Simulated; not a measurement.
Values for one crystal, relaxed and computed with PBEsol in a plane-wave PAW code; other levels are named.

* **Volume per atom**: 9.18 Å³
* **Electronic character**: metallic (no gap)
* **Pressure derivative B′**: 9.0
* **Highest zone-centre frequency**: 1461 cm⁻¹
* **Density of states at the Fermi level**: 0.21 states/eV per atom (mean over ±0.08 eV)
* **Formation energy from the elements (no fitted shifts)**: 0.39 eV/atom
* **Bulk modulus (Birch–Murnaghan fit)**: 613 kbar

Q: Which compound is it?
A. WC, P-6m2 (W on 1a, C on 1f)
B. YC, rock salt
C. SiC, rock salt
D. CuC6, Amm2 (Pearson symbol oS14)

A: D, CuC6, Amm2 (Pearson symbol oS14)

The start of the workflow was typed in or built on a structure type; neither database checked (COD, Materials Project) lists it. Whether it is the stable phase at ambient conditions was not checked. The PBEsol relaxation kept the symmetry of its start. At this level the phase is dynamically unstable (imaginary phonons). No spin polarisation was allowed. Its formation energy is positive at this level, so the cell may be metastable or incomplete. As this level gives no gap, phonon frequencies hold no LO–TO term and depend on the k-mesh and smearing (Fermi–Dirac, 0.1 eV here). The references are the lowest solids computed at this level, not always the standard phases.

Potentials: the earlier of the program's two PAW sets. The files were generated under PBE; for other functionals the program regenerates the frozen cores, and for LDA and PBEsol the local potential too.
